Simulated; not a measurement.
YB:
```yaml
crystal:
  lattice:
    - [3.29170, 0.00000, 0.00000]
    - [-1.64585, 2.85070, 0.00000]
    - [0.00000, 0.00000, 34.00000]
  atoms:
    - { symbol: B, position: [0.33333, 0.66667, 0.50000] }
    - { symbol: B, position: [0.66667, 0.33333, 0.50000] }
    - { symbol: Y, position: [0.00000, 0.00000, 0.55527] }
    - { symbol: Y, position: [0.00000, 0.00000, 0.44473] }
```
Free-standing layer in the xy plane with vacuum along z and no interaction between images.

In-plane strain on the PBE-relaxed layer, atoms relaxed; DFT-PBE with PAW potentials. Strained cells keep their symmetry and size, so buckling under compression is not allowed; words on stability below refer to the unstrained layer.

```
strain x / y (%)  ΔE (meV/atom)  tension xx (N/m)  tension yy (N/m)  thickness (Å)  work function (eV)
----------------  -------------  ----------------  ----------------  -------------  ------------------
-4 / -4                    48.0             -8.91             -8.91           3.80                3.84
-2 / -2                    11.5             -4.09             -4.09           3.78                3.79
-1 / 0                      1.3             -1.76             -0.18           3.76                3.75
0 / 0                       0.0              0.00              0.00           3.76                3.74
1 / 0                       1.2              1.63              0.17           3.75                3.73
2 / 2                      10.5              3.43              3.43           3.73                3.71
4 / 4                      40.1              6.31              6.31           3.70                3.72
```

Space group P6/mmm (hexagonal MBene M2B2-type). The layer was typed in or built on a layer type; whether it exists free-standing was not checked. The cell was relaxed with PBE under the symmetry of its start; its stability against distortions is not shown here. No spin polarisation was allowed.

Potentials: the later of the program's two PAW sets.
